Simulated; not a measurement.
In PBEsol in a plane-wave PAW code, HfC in the hexagonal phase (P-6m2; Hf on 1a, C on 1d) relaxes to a = 3.201 Å, c = 2.888 Å. Hf has 6 nearest neighbours from 2.35 Å (trigonal prismatic); C has 6 nearest neighbours from 2.35 Å (trigonal prismatic). Its formation energy from the elements is -20 kJ/mol of atoms, with no fitted shifts.

Electronic character: metallic (no gap). Gap from PBEsol with spin–orbit coupling: none (metallic).

An equation-of-state fit gives a bulk modulus of 210 GPa. The highest mode at Γ lies at 369 cm⁻¹.

The start of the workflow was typed in or built on a structure type; neither database checked (COD, Materials Project) lists it. It is not the phase usual at ambient conditions (space group No. 225). The PBEsol relaxation kept the symmetry of its start; whether a distortion lowers the energy is not shown. The run is not spin-polarised. As this level gives no gap, phonon frequencies hold no LO–TO term and depend on the k-mesh and smearing (Fermi–Dirac, 0.1 eV here). The references are the lowest solids computed at this level, not always the standard phases. Scalar-relativistic: spin–orbit coupling is off unless named, which matters more the heavier the elements.

Potentials: the earlier of the program's two PAW sets. The files were generated under PBE; for other functionals the program regenerates the frozen cores, and for LDA and PBEsol the local potential too.
